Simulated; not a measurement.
The relaxed structure here is a generated cell of Hf: the first start was made by placing the elements on the sites of a structure type, and the end was not matched to a known phase here, so it may be hypothetical. Known forms of Hf include space group No. 194.

The end point of a relaxation of Hf. Space group Pm-3m (No. 221), AFLOW prototype A_cP1_221_a (A_h). These are r2SCAN (plane waves to 500 eV, PAW, scalar-relativistic) values and carry that method's errors.

Space group Pm-3m (No. 221); a = b = c = 2.8944 Å, α = β = γ = 90.00°

| atom | site | symmetry | x | y | z |
|---|---|---|---|---|---|
| Hf | 1b | m-3m | 0.5000 | 0.5000 | 0.5000 |

```yaml
volume_per_atom: 24.25 Å³
density: 12.22 g/cm³
band_gap: zero (metallic)
Density of states at the Fermi level: about 1.6 states/eV/atom (0.05 eV Fermi–Dirac broadening, 16×16×16 k-mesh)
shortest_distances: Hf–Hf 2.89 Å
k-mesh: 16×16×16
```

Band energies at high-symmetry points (eV from the Fermi level; labels of this space group; no spin-orbit coupling), from −5 eV up to 4.4 eV:

```
point                     energies
-----  ---------------------------
Γ                      -1.57 -1.57
X      -3.22 -0.60 -0.27 3.45 3.45
M            -3.02 -0.59 4.23 4.23
R                -1.26 -1.26 -1.26
```

No spin polarisation in the result.

The run could not lower the symmetry of its start; a shaken copy of this end point relaxes with r2SCAN to Fm-3m (No. 225), 1.12 eV/atom lower.
